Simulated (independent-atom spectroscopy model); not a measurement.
Model calculation of the angle-resolved photoelectron peak ratio of a uniform film on a substrate, with effective attenuation lengths from TPP-2M inelastic mean free paths (nominal band gaps) corrected for elastic scattering by the single-scattering albedo, Dirac-Hartree-Slater cross sections, magic-angle geometry in the dipole approximation. Angles are from the surface normal. Film Be (1.73 g/cm³) on Al₂O₃ (3.95 g/cm³), photon energy 1486.7 eV, peaks Be 1s (film) and O 1s (substrate).

Attenuation lengths: 3.10 nm for the film peak in the film, 2.29 nm for the substrate peak in the film and 2.06 nm in the substrate.

Question: The model is R = R∞·[1 − exp(−d/(L_f cos θ))]/exp(−d/(L_s cos θ)), with L_f and L_s the lengths of the film and substrate peaks in the film, and R∞ = 0.1654 the ratio of the two bulk signals. How thick is the film?

```csv
emission angle (°),film/substrate ratio
0,0.515
10,0.531
20,0.587
30,0.702
40,0.934
45,1.14
50,1.47
55,2.03
```

Answer: d = 3.5 nm. At normal emission 1 − exp(−d/L_f) = 0.677 and exp(−d/L_s) = 0.218, which gives R ≈ 0.515.
